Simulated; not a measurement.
Consider the following.

Te2Pt:
```cif
data_PtTe2
_chemical_formula_sum 'Te2 Pt1'
_space_group_name_H-M_alt 'P-3m1'
_space_group_IT_number 164
_space_group_name_Hall '-P 3 2"'
_cell_length_a 4.08816
_cell_length_b 4.08816
_cell_length_c 5.39400
_cell_angle_alpha 90.000
_cell_angle_beta 90.000
_cell_angle_gamma 120.000
loop_
_atom_site_label
_atom_site_type_symbol
_atom_site_symmetry_multiplicity
_atom_site_Wyckoff_symbol
_atom_site_fract_x
_atom_site_fract_y
_atom_site_fract_z
_atom_site_occupancy
Te1 Te 2 d 0.33333 0.66667 0.25264 1
Pt1 Pt 1 a 0.00000 0.00000 0.00000 1
```

This is the PBE-relaxed structure.

### Question
All from the unnamed program at the PBE level (PAW), unless another level is named. Give the electronic character.

### Answer
metallic (no gap).

### Question
Next, the density of states at the Fermi level?

### Answer
0.41 states/eV per atom (mean over ±0.08 eV).

### Question
What about the formation energy from the elements (no fitted shifts)?

### Answer
-0.39 eV/atom.

Symmetry was held in the PBE relaxation. The run is not spin-polarised. A crystal of weakly bound layers computed without a dispersion correction: the cell and the soft elastic constants depend strongly on that. The references are the lowest solids computed at this level, not always the standard phases. Spin–orbit coupling is left out wherever it is not named.

Potentials: the later of the program's two PAW sets.
